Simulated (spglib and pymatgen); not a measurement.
CoGe structure problem

The cell below is in an arbitrary setting: basis, origin, orientation and order of atoms are not standard.

```yaml
crystal:
  lattice:
    - [5.00918, -1.85516, 4.80525]
    - [5.81294, 1.85516, 0.00000]
    - [-5.81294, 1.85516, 0.00000]
  atoms:
    - { symbol: Co, position: [0.56410, 0.43767, 0.35630] }
    - { symbol: Co, position: [0.73866, 0.24212, 0.72641] }
    - { symbol: Co, position: [0.06410, 0.43767, 0.85630] }
    - { symbol: Co, position: [0.38954, 0.63322, 0.98619] }
    - { symbol: Ge, position: [0.24580, 0.25400, 0.22167] }
    - { symbol: Ge, position: [0.88240, 0.62134, 0.49093] }
    - { symbol: Ge, position: [0.34651, 0.00751, 0.56887] }
    - { symbol: Ge, position: [0.78169, 0.86783, 0.14373] }
```

**Question.** Reduce this cell to its standard setting and name the space group.

**Answer.** Monoclinic, point group 2/m, Pearson symbol mS16; the primitive cell holds 8 atoms. Sites, in one of the equivalent choices of origin:

Space group C2/m (No. 12); a = 11.6259 Å, b = 3.7103 Å, c = 4.8720 Å, α = 90.00°, β = 99.50°, γ = 90.00°

```csv
atom,site,symmetry,x,y,z
Co,2a,2/m,0.0000,0.0000,0.0000
Co,2c,2/m,0.5000,0.5000,0.5000
Co,4i,m,0.1956,0.0000,0.3254
Ge,4i,m,0.3163,0.5000,0.1817
Ge,4i,m,0.0698,0.5000,0.2824
```

The structure is the DFT-relaxed one (GGA, GGA+U or r2SCAN) of Materials Project entry mp-21237. By spglib and pymatgen, symprec 0.01 Å.
